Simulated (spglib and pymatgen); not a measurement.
Space group P2₁3 (No. 198); a = b = c = 4.3831 Å, α = β = γ = 90.00°

| atom | site | symmetry | x | y | z |
|---|---|---|---|---|---|
| Co | 4a | .3. | 0.1459 | 0.1459 | 0.1459 |
| Si | 4a | .3. | 0.8435 | 0.8435 | 0.8435 |

**Question.** Which lines does a powder of this crystal give with Cu Kα radiation (λ = 1.54184 Å)?

**Answer.** Simulated powder pattern, Cu Kα, λ = 1.54184 Å (kinematic, ideal powder, no thermal factors, no anomalous dispersion; the 30 strongest lines at most, above 1 %, up to 2θ = 90°):

```json
[
 {"2θ (°)": "28.81", "d (Å)": "3.099", "I/Imax (%)": "20", "hkl": "(110)"},
 {"2θ (°)": "35.47", "d (Å)": "2.531", "I/Imax (%)": "16", "hkl": "(111)"},
 {"2θ (°)": "41.19", "d (Å)": "2.192", "I/Imax (%)": "9.9", "hkl": "(200)"},
 {"2θ (°)": "46.32", "d (Å)": "1.960", "I/Imax (%)": "100", "hkl": "(210)+(201)"},
 {"2θ (°)": "51.04", "d (Å)": "1.789", "I/Imax (%)": "47", "hkl": "(211)"},
 {"2θ (°)": "63.69", "d (Å)": "1.461", "I/Imax (%)": "6.1", "hkl": "(221)"},
 {"2θ (°)": "67.59", "d (Å)": "1.386", "I/Imax (%)": "3.2", "hkl": "(301)+(310)"},
 {"2θ (°)": "71.37", "d (Å)": "1.322", "I/Imax (%)": "9.6", "hkl": "(311)"},
 {"2θ (°)": "75.07", "d (Å)": "1.265", "I/Imax (%)": "2.7", "hkl": "(222)"},
 {"2θ (°)": "78.72", "d (Å)": "1.216", "I/Imax (%)": "5.3", "hkl": "(302)+(320)"},
 {"2θ (°)": "82.31", "d (Å)": "1.171", "I/Imax (%)": "29", "hkl": "(312)+(321)"},
 {"2θ (°)": "89.42", "d (Å)": "1.096", "I/Imax (%)": "7.0", "hkl": "(400)"}
]
```

Structure: Materials Project mp-7577, relaxed with DFT. (spglib and pymatgen; tolerance 0.01 Å.)
